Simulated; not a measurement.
**Ge₂Pt₃: a bulk modulus from differences**

The cell was found from a structure generator's guess, not taken from experiment.

Level of theory: DFT PBE, scalar-relativistic, plane waves, PAW. Plane waves to 420 eV, an 8×8×6 mesh through Γ for the 5-atom cell and 0.10 eV Gaussian smearing; no spin polarisation.

```cif
data_structure
_symmetry_space_group_name_H-M 'P 1'
_symmetry_Int_Tables_number 1
_cell_length_a 3.6267
_cell_length_b 3.6267
_cell_length_c 6.4682
_cell_angle_alpha 90.000
_cell_angle_beta 90.000
_cell_angle_gamma 90.000
_cell_volume 85.07
loop_
_atom_site_label
_atom_site_type_symbol
_atom_site_fract_x
_atom_site_fract_y
_atom_site_fract_z
_atom_site_occupancy
Ge1 Ge 0.50000 0.00000 0.25396 1
Ge2 Ge 0.00000 0.50000 0.74604 1
Pt1 Pt 0.00000 0.00000 0.00000 1
Pt2 Pt 0.50000 0.00000 0.63713 1
Pt3 Pt 0.00000 0.50000 0.36287 1
```

The cell was set to several volumes, with shape and atoms relaxed at each where symmetry leaves them free. Pressure is positive in compression, and energies count from the lowest row. No row has a gap on its mesh.

```tsv
row	V (Å³/atom)	P (GPa)	ΔE (meV/atom)
1	14.973	28.72	160.0
2	15.483	?	?
3	15.994	11.68	34.7
4	16.504	5.27	8.1
5	17.015	-0.02	0.0
6	17.525	-4.38	7.3
7	18.036	-7.95	27.3
8	18.716	-11.67	69.5
```

Question: Find B = −V·ΔP/ΔV from rows 4 and 6 and from rows 1 and 3, and from the two its slope B′ and its value B0 at zero pressure.

Answer: Rows 4 and 6 give −(16.504 + 17.525)/2 × (-4.38 − (5.27))/(17.525 − 16.504) = 160.8 GPa at a mean pressure of 0.44 GPa. Rows 1 and 3 give −(14.973 + 15.994)/2 × (11.68 − (28.72))/(15.994 − 14.973) = 258.4 GPa at a mean pressure of 20.20 GPa. So B′ = (258.4 − 160.8)/(20.20 − (0.44)) = 4.94 and B0 = 160.8 − 4.94 × (0.44) = 158.6 GPa. A third-order Birch–Murnaghan fit to all the energies gives B0 = 159.8 GPa and B′ = 5.4.

Question: Estimate the pressure and energy of row 2.

Answer: From row 5, V0 = 17.015 × (1 + (-0.02)/158.6) = 17.013 Å³/atom. Murnaghan's form P = (B0/B′)·[(V0/V)^B′ − 1] gives (158.6/4.94) × [(17.013/15.483)^4.94 − 1] = 19.03 GPa; the computed pressure is 19.41 GPa, so the estimate is off by -0.38 GPa. The work of compression from row 3, with the mean of the two pressures, gives ΔE = 34.7 + (19.03 + 11.68)/2 × (15.994 − 15.483)/160.2 × 1000 = 83.7 meV/atom (1 eV/Å³ = 160.2 GPa); the computed value is 83.8 meV/atom.

Spin–orbit coupling, which can matter for Pt, is left out. All volumes keep the k mesh of the relaxed cell. A later test with randomly moved atoms came back to the same energy, though modes that don't fit the test's cell weren't probed.

Wall-clock times with 5 atoms in the input, where recorded: PBE cell relaxation (2 runs), 59 s to 3.3 min each; PBE fixed-volume relaxation (7 runs), 2.7 to 3.8 min each. They ran on one thread of Intel Xeon at 2.5 GHz (Skylake/Cascade Lake). Launch command: `dft run input.yaml --threads 1 --pin off --max-ram 2560MiB --backend cpu --events-out ev --progress --plain --runs-dir out`. The times give a sense of scale, and aren't a controlled comparison. The hosts were shared, so the times are rough. The program was a development build.
